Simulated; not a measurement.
In DFT-r²SCAN with PAW potentials, GaNi₃ in the Cu3Au type structure (Pm-3m) relaxes to a = 3.540 Å. Ga has 12 nearest neighbours from 2.50 Å (cuboctahedral); Ni has 12 nearest neighbours from 2.50 Å (cuboctahedral). Its formation energy from the elements is -278 meV/atom, with no fitted shifts.

Electronic character: metallic (no gap). The magnetic state found is ferromagnetic. The net moment is 0.24 μB per atom.

The first step of the workflow began from a Materials Project structure, measured or hypothetical; the Crystallography Open Database copy checked does not list it. Its standing as an ambient phase is unchecked. The cell was relaxed with r²SCAN under the symmetry of its start; whether a distortion lowers the energy is not shown. The final state is ferromagnetic, the only order run, not a proven ground state. Other orbital occupations within this spin state were not tried. For itinerant 3d metals, meta-GGAs of the SCAN family and hybrids are commonly reported to give too large moments. The references are the lowest solids computed at this level, not always the standard phases. Scalar-relativistic: spin–orbit coupling is off unless named, which matters more the heavier the elements.

Potentials: the earlier of the program's two PAW sets. The files were generated under PBE; for other functionals the program regenerates the frozen cores, and for LDA and PBEsol the local potential too.
